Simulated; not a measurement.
**CeSi2Os2, relaxation**

input.yaml:

```yaml
crystal:
  lattice:
    - [0.0, 4.229058, 0.0]
    - [4.229058, 0.0, 0.0]
    - [2.114529, 2.114529, -4.951078]
  atoms:
    - { symbol: Si, position: [0.375, 0.375, 0.25] }
    - { symbol: Si, position: [0.625, 0.625, 0.75] }
    - { symbol: Ce, position: [0.0, 0.0, 0.0] }
    - { symbol: Os, position: [0.75, 0.25, 0.5] }
    - { symbol: Os, position: [0.25, 0.75, 0.5] }
kpoints:
  mp_grid: { grid: [6, 6, 6], shift: [0, 0, 0] }
magnetization:
  spin_polarized: false
scf:
  occupations: { method: fermi_dirac, width: 0.022 }
  lower_state_search: "off"
hamiltonian:
  pseudopotentials: { kind: paw }
  xc: r2scan
basis:
  ecutwfc: 500
  fft_grid_basis: typed
relax:
  max_steps: 60
  cell: { p_target: 0.0 }
output:
  forces: true
  stress: true
  eigenvalues: true
  bader: true
  populations: true
  elf: true
  write_potential: true
  volumetric_format: npy
  dos:
    e_range: [-12, 8]
    de: 0.05
    projected: { site_lists: { Ce: [Ce], Os: [Os], Si: [Si] } }
  write_density: true
checkpoint:
  read: saved_state
```

The command:

```bash
dft run input.yaml --threads 2 --pin off --max-ram 3584MiB --backend cpu --events-out ev --progress --plain --runs-dir out
```

Origin of the cell: a known structure type with other elements, at an estimated volume, so it need not be a known compound.

The saved state is a converged single point of the same cell.

Steps («new basis» is an SCF on plane waves selected anew at the same cell):

```csv
step,ΔF (meV/atom),max force component (eV/Å),P (GPa),volume (Å³),SCF iterations,step was
1,0.0,1.331,-8.79,88.55,13,accepted
2,-24.5,0.085,6.46,82.45,10,accepted
3,-34.7,0.156,-0.43,85.25,8,accepted
4,-35.2,0.110,-0.07,85.19,7,accepted
5,-35.3,0.031,0.03,85.31,6,accepted
6,-35.4,0.001,0.00,85.29,6,accepted
7,-35.2,0.001,-0.01,85.29,7,new basis
```

Step 1, with forces in eV/Å:

```xyz
5
Lattice="0.000 4.229 0.000 4.229 0.000 0.000 2.115 2.115 -4.951" Properties=species:S:1:pos:R:3:forces:R:3 pbc="T T T" step=1
Si    2.115    2.115   -1.238    0.000    0.000   -1.331
Si    4.229    4.229   -3.713    0.000    0.000    1.331
Ce    0.000    0.000    0.000    0.000    0.000    0.000
Os    2.115    4.229   -2.476    0.000    0.000    0.000
Os    4.229    2.115   -2.476    0.000    0.000    0.000
```

Step 2, with forces in eV/Å:

```xyz
5
Lattice="0.000 4.156 0.000 4.156 0.000 0.000 2.078 2.078 -4.774" Properties=species:S:1:pos:R:3:forces:R:3 pbc="T T T" step=2
Si    2.078    2.078   -1.238    0.000    0.000    0.085
Si    4.156    4.156   -3.536    0.000    0.000   -0.085
Ce    0.000    0.000    0.000    0.000    0.000    0.000
Os    2.078    4.156   -2.387    0.000    0.000    0.000
Os    4.156    2.078   -2.387    0.000    0.000    0.000
```

Step 3, with forces in eV/Å:

```xyz
5
Lattice="0.000 4.200 0.000 4.200 0.000 0.000 2.100 2.100 -4.834" Properties=species:S:1:pos:R:3:forces:R:3 pbc="T T T" step=3
Si    2.100    2.100   -1.260    0.000    0.000   -0.156
Si    4.200    4.200   -3.574    0.000    0.000    0.156
Ce    0.000    0.000    0.000    0.000    0.000    0.000
Os    2.100    4.200   -2.417    0.000    0.000    0.000
Os    4.200    2.100   -2.417    0.000    0.000    0.000
```

Step 4, with forces in eV/Å:

```xyz
5
Lattice="0.000 4.188 0.000 4.188 0.000 0.000 2.094 2.094 -4.857" Properties=species:S:1:pos:R:3:forces:R:3 pbc="T T T" step=4
Si    2.094    2.094   -1.267    0.000    0.000   -0.110
Si    4.188    4.188   -3.590    0.000    0.000    0.110
Ce    0.000    0.000    0.000    0.000    0.000    0.000
Os    2.094    4.188   -2.428    0.000    0.000    0.000
Os    4.188    2.094   -2.428    0.000    0.000    0.000
```

Step 5, with forces in eV/Å:

```xyz
5
Lattice="0.000 4.191 0.000 4.191 0.000 0.000 2.095 2.095 -4.857" Properties=species:S:1:pos:R:3:forces:R:3 pbc="T T T" step=5
Si    2.095    2.095   -1.276    0.000    0.000    0.031
Si    4.191    4.191   -3.581    0.000    0.000   -0.031
Ce    0.000    0.000    0.000    0.000    0.000    0.000
Os    2.095    4.191   -2.429    0.000    0.000    0.000
Os    4.191    2.095   -2.429    0.000    0.000    0.000
```

Step 7, with forces in eV/Å:

```xyz
5
Lattice="0.000 4.190 0.000 4.190 0.000 0.000 2.095 2.095 -4.858" Properties=species:S:1:pos:R:3:forces:R:3 pbc="T T T" step=7
Si    2.095    2.095   -1.274    0.000    0.000    0.001
Si    4.190    4.190   -3.584    0.000    0.000   -0.001
Ce    0.000    0.000    0.000    0.000    0.000    0.000
Os    2.095    4.190   -2.429    0.000    0.000    0.000
Os    4.190    2.095   -2.429    0.000    0.000    0.000
```

* Free energy lowered by: 35.2 meV/atom
* Volume change: -3.68 %
* Final pressure: -0.01 GPa
* Relaxation steps listed: 7

Caveats: f shells without a U or exact exchange are poorly placed; no spin polarisation, so a magnetic state may lie lower; no spin-orbit coupling, though heavy elements are present; the relaxation held the start's symmetry, so the end may be a saddle point.

Time: 130 s of wall time on 2 CPU thread(s) of a shared host, from a saved density.
